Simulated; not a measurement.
SrGa$_{4}$:
```
SrGa4
1.0
   -2.24925     2.24925     5.39387
    2.24925    -2.24925     5.39387
    2.24925     2.24925    -5.39387
Sr Ga
1 4
Direct
  0.00000   0.00000   0.00000
  0.61785   0.61785   0.00000
  0.38215   0.38215   0.00000
  0.75000   0.25000   0.50000
  0.25000   0.75000   0.50000
```

Relaxed with PBE. Special points in fractions of this cell's reciprocal vectors: Γ (0.000, 0.000, 0.000); X (0.000, 0.000, 0.500); P (0.250, 0.250, 0.250); N (0.000, 0.500, 0.000); M (0.500, 0.500, -0.500); S (0.293, 0.707, -0.293); S0 (-0.293, 0.293, 0.293); R (-0.087, 0.087, 0.500); G (0.500, 0.500, -0.087).

### Question
List the band energies nearest the Fermi level at these points for DFT-PBE with PAW potentials.

### Answer
In eV from the Fermi level; about four levels below and three above (degenerate sets whole), none deeper than 8.9 eV; points with the same levels are listed once.

```
k                    below                above
-  -----------------------  -------------------
Γ  -2.92 -2.27 -2.27 -0.02       0.55 0.55 1.23
X  -5.93 -3.08 -2.33 -1.72       1.06 1.95 2.41
P  -6.02 -2.83 -2.06 -2.06       0.14 2.86 2.86
N  -3.91 -1.32 -0.32 -0.18       0.09 0.61 0.66
M  -3.24 -2.37 -2.37 -0.06  0.10 1.27 1.63 1.63
S  -2.40 -1.58 -1.25 -0.37       0.32 0.87 2.09
R  -4.80 -3.36 -2.06 -1.60       1.01 1.93 2.61
```

Space group I4/mmm. The workflow started from a Materials Project entry (that database holds measured and hypothetical structures alike); the Crystallography Open Database files this formula in space group No. 139, but the cells were not matched. Whether it is the stable phase at ambient conditions was not checked. The cell was relaxed with PBE under the symmetry of its start; whether a distortion lowers the energy is not shown. Spin–orbit coupling is left out wherever it is not named.

Potentials: the later of the program's two PAW sets.
